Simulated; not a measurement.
An input:

Input:
```yaml
crystal:
  lattice:
    - [6.8541233226, 0.0, 0.0]
    - [0.0, 6.8541233226, 0.0]
    - [0.0, 0.0, 3.495378638]
  atoms:
    - { symbol: Ta, position: [0.6754954272, 0.8245045728, 0.5] }
    - { symbol: Ta, position: [0.3245045728, 0.1754954272, 0.5] }
    - { symbol: Ta, position: [0.1754954272, 0.6754954272, 0.5] }
    - { symbol: Ta, position: [0.8245045728, 0.3245045728, 0.5] }
    - { symbol: Ta, position: [0.5, 0.5, 0.0] }
    - { symbol: Ta, position: [0.0, 0.0, 0.0] }
    - { symbol: Ga, position: [0.6256460873, 0.1256460873, 0.0] }
    - { symbol: Ga, position: [0.3743539127, 0.8743539127, 0.0] }
    - { symbol: Ga, position: [0.8743539127, 0.6256460873, 0.0] }
    - { symbol: Ga, position: [0.1256460873, 0.3743539127, 0.0] }
kpoints:
  mp_grid: { grid: [6, 6, 12] }
hamiltonian:
  xc: r2scan
  pseudopotentials: { kind: paw }
scf:
  occupations: { method: gaussian, width: 0.1 }
relax:
  f_tol: 0.01
  max_steps: 60
  cell: { stress_tol: 0.015 }
output: { eigenvalues: true }
```

Q: How many symmetry operations and irreducible k-points will the run report?

A: 16 operations, 70 of 432 k-points.

Q: With a cutoff of 500 eV, how many plane waves at Γ?

A: 4149.

It took around 7 core-minutes (rough) on shared server cores.

Space group P4/mbm. The first step of the workflow began from a Materials Project structure, measured or hypothetical; the Crystallography Open Database copy checked does not list it. Whether it is the stable phase at ambient conditions was not checked. Symmetry was held in the r²SCAN relaxation; its stability against distortions is not shown here. No spin polarisation was allowed. Spin–orbit coupling is left out wherever it is not named.

Potentials: the later of the program's two PAW sets.

The program is a plane-wave DFT code.
